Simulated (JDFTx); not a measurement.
AlAu2(101) slab cut from bulk AlAu2 (space group I4/mmm, indices of the conventional cell, lattice of the Materials Project entry mp-1018179, not re-optimised): 9 atoms in 9 planes, a 1x1 cell of 15.73 Å² (|a| = 3.343, |b| = 4.994 Å), 8.3 Å between the outermost planes, Au outermost, slab composition Al3Au6, cell height 24.4 Å, 8×8×1 k mesh, Fermi smearing 0.01 Ha, no spin polarisation. Whether this polymorph is the ambient one wasn't checked.

Profiles through the double layer of this slab, charged, in linear PCM (GLSSA13), water, 1 M NaCl; PBE, GBRV ultrasoft potentials, plane waves to 20/100 Ha, JDFTx (a modified build). z is the height above the outermost atoms, φ the plane-averaged electrostatic potential energy of an electron (zero in the bulk liquid), ρ_b the bound charge of solvent and ions, s the cavity shape function (0 in the solid, 1 in the liquid).

| z (Å) | n (e/Å³) | s | φ (eV) | ρ_b (10⁻³ e/Å³) |
|---|---|---|---|---|
| 0.98 | 0.1049 | 0.00 | -0.695 | 0.37 |
| 1.44 | 0.0287 | 0.02 | -0.196 | 2.14 |
| 1.91 | 0.0084 | 0.15 | 0.022 | 3.35 |
| 2.37 | 0.0026 | 0.55 | 0.031 | 2.55 |
| 2.84 | 0.0008 | 0.95 | 0.026 | 0.97 |
| 3.30 | 0.0003 | 1.00 | 0.023 | 0.31 |
| 3.76 | 0.0001 | 1.00 | 0.020 | 0.11 |
| 4.23 | 0.0000 | 1.00 | 0.017 | 0.04 |
| 4.69 | 0.0000 | 1.00 | 0.014 | 0.02 |
| 5.16 | 0.0000 | 1.00 | 0.012 | 0.01 |
| 5.62 | 0.0000 | 1.00 | 0.011 | 0.01 |
| 6.09 | 0.0000 | 1.00 | 0.009 | 0.01 |
| 6.55 | 0.0000 | 1.00 | 0.008 | 0.00 |
| 7.02 | 0.0000 | 1.00 | 0.007 | 0.00 |
| 7.48 | 0.0000 | 1.00 | 0.006 | 0.00 |
| 7.95 | 0.0000 | 1.00 | 0.005 | 0.00 |

Question: Is the electrode positively or negatively charged, and roughly by how much?

Answer: Negatively: σ = -7.4 μC/cm² per face. The liquid's bound charge is of the opposite sign overall, and far from the surface φ decays with the screening length (3.0 Å).
